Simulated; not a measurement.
AlN:
```cif
data_Al2N2
_chemical_formula_sum 'Al2 N2'
_space_group_name_H-M_alt 'P63mc'
_space_group_IT_number 186
_space_group_name_Hall 'P 6c -2c'
_cell_length_a 3.13027
_cell_length_b 3.13027
_cell_length_c 5.01808
_cell_angle_alpha 90.000
_cell_angle_beta 90.000
_cell_angle_gamma 120.000
loop_
_atom_site_label
_atom_site_type_symbol
_atom_site_symmetry_multiplicity
_atom_site_Wyckoff_symbol
_atom_site_fract_x
_atom_site_fract_y
_atom_site_fract_z
_atom_site_occupancy
Al1 Al 2 b 0.66667 0.33333 0.00337 1
N1 N 2 b 0.33333 0.66667 0.12183 1
```

Relaxed at zero pressure with the unnamed program at the PBE level (PAW).

### Question
The volume is raised by 6 % and shape and atoms relax at that volume. What pressure results, and how do the axes share the change?

### Answer
-10.0 GPa; a 1.9 %, b 1.9 %, c 2.2 %; the energy rises by 21 meV/atom.

### Question
The gap sampled on the k-mesh is 4.03 eV before. And after?

### Answer
3.55 eV.

### Question
Give the new structure.

### Answer

Space group P6₃mc (No. 186); a = 3.1885 Å, b = 3.1885 Å, c = 5.1266 Å, α = 90.00°, β = 90.00°, γ = 120.00°

```json
[
 {"atom": "Al", "site": "2b", "symmetry": "3m.", "x": "0.6667", "y": "0.3333", "z": "0.0030"},
 {"atom": "N", "site": "2b", "symmetry": "3m.", "x": "0.3333", "y": "0.6667", "z": "0.1222"}
]
```

The phase is kept; no other phase was compared at this pressure.

Space group P6_3mc (wurtzite). Symmetry was held in the PBE relaxation.

Potentials: the later of the program's two PAW sets.
